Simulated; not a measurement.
LiNbO3:
```xyz
10
Lattice="2.5949 1.4981 4.6722 -2.5949 1.4981 4.6722 0.0000 -2.9963 4.6722" Properties=species:S:1:pos:R:3 pbc="T T T"
Li     0.0000     0.0000    10.0825
Li     0.0000     0.0000     3.0742
Nb     0.0000     0.0000     0.0061
Nb     0.0000     0.0000     7.0144
O     -0.6427     1.4588     8.4714
O      1.5847    -0.1728     8.4714
O     -0.9420    -1.2860     8.4714
O     -1.6529     0.2121     6.1353
O      0.6427    -1.5375     6.1353
O      1.0101     1.3254     6.1353
```

Relaxed with PBE. Special points in fractions of this cell's reciprocal vectors: Γ (0.000, 0.000, 0.000); T (0.500, 0.500, 0.500); H2 (0.765, 0.235, 0.500); H0 (0.500, -0.235, 0.235); L (0.500, 0.000, 0.000); S0 (0.368, -0.368, 0.000); S2 (0.632, 0.000, 0.368); F (0.500, 0.000, 0.500).

Task: List the band energies nearest the valence-band maximum at these points for plane-wave PAW PBE with spin–orbit coupling.

Result: In eV from the valence-band maximum; about four levels below and three above (degenerate sets whole), none deeper than 8.9 eV; points with the same levels are listed once.

```csv
k,below,above
Γ,-0.02 -0.02 -0.01 -0.01,3.56 3.56 3.59 3.59
T,-0.31 -0.31 -0.31 -0.31,4.54 4.54 4.54 4.54
H2,-0.28 -0.28 -0.26 -0.26,3.82 3.82 3.89 3.89
L,-0.23 -0.23 -0.22 -0.22,3.81 3.81 3.84 3.84
S0,-0.41 -0.39 -0.13 -0.12,3.50 3.56 4.00
F,-0.51 -0.51 -0.21 -0.21,3.66 3.66 4.09 4.09
```

Space group R3c. Symmetry was held in the PBE relaxation. No spin polarisation was allowed.

Potentials: the earlier of the program's two PAW sets.
